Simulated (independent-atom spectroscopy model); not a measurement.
X-ray reflectivity of PbS / GaN

Simulated: specular X-ray reflectivity by Parratt recursion with Névot-Croce roughness and Henke factors; no beam divergence or background; θ is the grazing angle of incidence, not 2θ. Photon energy 17479.3 eV; layers from the top.

| layer | density (g/cm³) | thickness (nm) | roughness of its top (nm) |
| --- | --- | --- | --- |
| PbS | 6.64 | 24.9 | 0.66 |
| GaN | 6.15 | substrate | 0.82 |

| θ (°) | log₁₀ R |
| --- | --- |
| 0.07 | -0.05 |
| 0.09 | -0.07 |
| 0.11 | -0.10 |
| 0.13 | -0.15 |
| 0.15 | -0.33 |
| 0.17 | -0.78 |
| 0.19 | -1.28 |
| 0.21 | -1.46 |
| 0.23 | -1.73 |
| 0.25 | -2.00 |
| 0.27 | -2.09 |
| 0.29 | -2.26 |
| 0.31 | -2.51 |
| 0.33 | -2.61 |
| 0.35 | -2.68 |
| 0.37 | -2.88 |
| 0.39 | -3.06 |
| 0.41 | -3.11 |
| 0.43 | -3.19 |
| 0.45 | -3.38 |
| 0.47 | -3.52 |
| 0.49 | -3.56 |
| 0.51 | -3.65 |
| 0.53 | -3.83 |
| 0.55 | -3.95 |
| 0.57 | -3.98 |
| 0.59 | -4.08 |
| 0.61 | -4.25 |
| 0.63 | -4.36 |
| 0.65 | -4.39 |
| 0.67 | -4.50 |
| 0.69 | -4.66 |
| 0.71 | -4.76 |
| 0.73 | -4.80 |
| 0.75 | -4.91 |
| 0.77 | -5.06 |
| 0.79 | -5.16 |
| 0.81 | -5.21 |
| 0.83 | -5.32 |
| 0.85 | -5.47 |

The reflectivity stays below one half from 0.15° on. Away from its ends the grid shows no minima deeper than 0.02 in log₁₀ R, and log₁₀ R is -5.5 at 0.85°.
